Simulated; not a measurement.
WC:
```xyz
2
Lattice="0.0000 2.1615 2.1615 2.1615 0.0000 2.1615 2.1615 2.1615 0.0000" Properties=species:S:1:pos:R:3 pbc="T T T"
W      0.0000     0.0000     0.0000
C      2.1615     2.1615     2.1615
```

Relaxed with LDA. Special points in fractions of this cell's reciprocal vectors: Γ (0.000, 0.000, 0.000); X (0.500, 0.000, 0.500); U (0.625, 0.250, 0.625); K (0.375, 0.375, 0.750); L (0.500, 0.500, 0.500); W (0.500, 0.250, 0.750).

List the band energies nearest the Fermi level at these points for LDA (plane waves, PAW).

In eV from the Fermi level; about four levels below and three above (degenerate sets whole), none deeper than 8.9 eV; … stands for higher levels left out; points with the same levels are listed once.

| k | below | above |
|---|---|---|
| Γ | -2.97 -2.97 -2.97 -1.16 -1.16 -1.16 -1.07 -1.07 | … |
| X | -6.14 -5.66 -2.56 -2.56 | 0.86 2.37 2.37 |
| U | -7.24 -6.07 -5.09 -1.81 | 1.47 2.62 5.08 |
| L | -6.93 -6.93 | 1.05 1.05 2.42 |
| W | -6.60 -6.27 -6.27 | 0.46 0.46 2.38 |

Space group Fm-3m (rock salt). The workflow started from a Materials Project entry (that database holds measured and hypothetical structures alike); the Crystallography Open Database copy checked does not list it. It is not the phase usual at ambient conditions (space group No. 187). Symmetry was held in the LDA relaxation; its stability against distortions is not shown here. The run is not spin-polarised. Its formation energy is positive at this level, so the cell may be metastable or incomplete. Spin–orbit coupling is left out wherever it is not named.

Potentials: the earlier of the program's two PAW sets. The files were generated under PBE; for other functionals the program regenerates the frozen cores, and for LDA and PBEsol the local potential too.
